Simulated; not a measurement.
PtC:
```yaml
crystal:
  lattice:
    - [0.00000, 2.22365, 2.22365]
    - [2.22365, 0.00000, 2.22365]
    - [2.22365, 2.22365, 0.00000]
  atoms:
    - { symbol: Pt, position: [0.00000, 0.00000, 0.00000] }
    - { symbol: C, position: [0.50000, 0.50000, 0.50000] }
```

Relaxed with r²SCAN. Special points in fractions of this cell's reciprocal vectors: Γ (0.000, 0.000, 0.000); X (0.500, 0.000, 0.500); U (0.625, 0.250, 0.625); K (0.375, 0.375, 0.750); L (0.500, 0.500, 0.500); W (0.500, 0.250, 0.750).

Question: List the band energies nearest the Fermi level at these points for DFT-r²SCAN with PAW potentials.

Answer: In eV from the Fermi level; about four levels below and three above (degenerate sets whole), none deeper than 8.9 eV; … stands for higher levels left out; points with the same levels are listed once.

```csv
k,below,above
Γ,-3.66 -3.66 -0.20 -0.20 -0.20,…
X,-2.06 -2.06 -1.95 -1.95,…
U,-5.47 -2.83 -2.32 -0.86,0.86 …
L,-6.94 -6.94 -2.52 -2.52 -0.93,…
W,-6.20 -6.20 -1.94 -1.24 -1.24,0.27 …
```

Space group Fm-3m (rock salt). The start of the workflow was typed in or built on a structure type; neither database checked (COD, Materials Project) lists it. Whether it is the stable phase at ambient conditions was not checked. The r²SCAN relaxation kept the symmetry of its start; whether a distortion lowers the energy is not shown. The run is not spin-polarised. Its formation energy is positive at this level, so the cell may be metastable or incomplete. Scalar-relativistic: spin–orbit coupling is off unless named, which matters more the heavier the elements.

Potentials: the earlier of the program's two PAW sets.
